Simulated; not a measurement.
In the unnamed program at the PBE level (PAW), NaGa$_{4}$ in the tetragonal phase (I4/mmm; Na on 2a, Ga on 4d, Ga on 4e) relaxes to a = 4.275 Å, c = 11.338 Å. Its formation energy from the elements is -0.15 eV/atom, with no fitted shifts.

Electronic character: metallic (no gap). Gap from PBE with spin–orbit coupling: none (metallic).

An equation-of-state fit gives a bulk modulus of 39.3 GPa. The highest mode at Γ lies at 233 cm^-1. Bader charges are Na +0.81, Ga -0.30 to -0.10 e.

The workflow started from a Materials Project entry (that database holds measured and hypothetical structures alike); the Crystallography Open Database files this formula in space group No. 139, but the cells were not matched. Whether it is the stable phase at ambient conditions was not checked. Symmetry was held in the PBE relaxation; of distortions, only those at the zone centre were tested. As this level gives no gap, phonon frequencies hold no LO–TO term and depend on the k-mesh and smearing (Fermi–Dirac, 0.1 eV here). Axis ratios of metals converge slowly with the k-mesh, so a and c are less sure than the volume. The references are the lowest solids computed at this level, not always the standard phases. Scalar-relativistic: spin–orbit coupling is off unless named, which matters more the heavier the elements.

Potentials: the later of the program's two PAW sets.
